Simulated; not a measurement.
A starting guess for InPt3C:

```yaml
crystal:
  lattice:
    - [4.12490, 0.00000, 0.00000]
    - [0.00000, 4.12490, 0.00000]
    - [0.00000, 0.00000, 4.12490]
  atoms:
    - { symbol: In, position: [0.00000, 0.00000, 0.00000] }
    - { symbol: Pt, position: [0.00000, 0.50000, 0.50000] }
    - { symbol: Pt, position: [0.50000, 0.00000, 0.50000] }
    - { symbol: Pt, position: [0.50000, 0.50000, 0.00000] }
    - { symbol: C, position: [0.50000, 0.50000, 0.50000] }
```

Task: What pressure does PBE in a plane-wave PAW code find here?

Result: 22.0 GPa.

Task: Cell and atoms are relaxed under the start's symmetry. What changes?

Result: The volume grows by 9.6 % and the energy changes by -84 meV/atom; space group Pm-3m. Structure at the end of this first relaxation, on a coarse k-mesh:
```yaml
crystal:
  lattice:
    - [4.25225, 0.00000, 0.00000]
    - [0.00000, 4.25225, 0.00000]
    - [0.00000, 0.00000, 4.25225]
  atoms:
    - { symbol: In, position: [0.00000, 0.00000, 0.00000] }
    - { symbol: Pt, position: [0.00000, 0.50000, 0.50000] }
    - { symbol: Pt, position: [0.50000, 0.00000, 0.50000] }
    - { symbol: Pt, position: [0.50000, 0.50000, 0.00000] }
    - { symbol: C, position: [0.50000, 0.50000, 0.50000] }
```

The start of the workflow was typed in or built on a structure type; neither database checked (COD, Materials Project) lists it. Its standing as an ambient phase is unchecked. Symmetry was held in the PBE relaxation; its stability against distortions is not shown here. The run is not spin-polarised. The cell is hypothetical: In, Pt and C were put on the sites of a known structure type. Spin–orbit coupling is left out wherever it is not named.

Potentials: the later of the program's two PAW sets.
